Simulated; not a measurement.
Si:
```yaml
crystal:
  lattice:
    - [4.71560, 2.72255, 1.88879]
    - [-4.71560, 2.72255, 1.88879]
    - [0.00000, -5.44510, 1.88879]
  atoms:
    - { symbol: Si, position: [0.01614, 0.71406, 0.51755] }
    - { symbol: Si, position: [0.98386, 0.28594, 0.48245] }
    - { symbol: Si, position: [0.51755, 0.01614, 0.71406] }
    - { symbol: Si, position: [0.48245, 0.98386, 0.28594] }
    - { symbol: Si, position: [0.71406, 0.51755, 0.01614] }
    - { symbol: Si, position: [0.28594, 0.48245, 0.98386] }
    - { symbol: Si, position: [0.71247, 0.71247, 0.71247] }
    - { symbol: Si, position: [0.28753, 0.28753, 0.28753] }
```

Relaxed with r²SCAN.

Q: Decompose the optical modes at the zone centre into irreducible representations, and say which are infrared and Raman allowed.

A: Point group -3: Γ_opt = 4Ag + 3Au + 4Eg + 3Eu. Infrared: Au, Eu. Raman: Ag, Eg.

Q: Assign frequencies (DFPT, r²SCAN in a plane-wave PAW code).

A: Au 152, Ag 173, Eg 180, Eu 184, Au 204, Ag 352, Eu 385, Eg 391, Ag 400, Au 403, Ag 424, Eg 432, Eu 474, Eg 477 cm⁻¹.

Space group R-3. The workflow started from a Materials Project entry (that database holds measured and hypothetical structures alike); the Crystallography Open Database copy checked does not list it. It is not the phase usual at ambient conditions (space group No. 227). The cell was relaxed with r²SCAN under the symmetry of its start; its stability against distortions is not shown here. As this level gives no gap, phonon frequencies hold no LO–TO term and depend on the k-mesh and smearing (Fermi–Dirac, 0.1 eV here).

Potentials: the later of the program's two PAW sets.
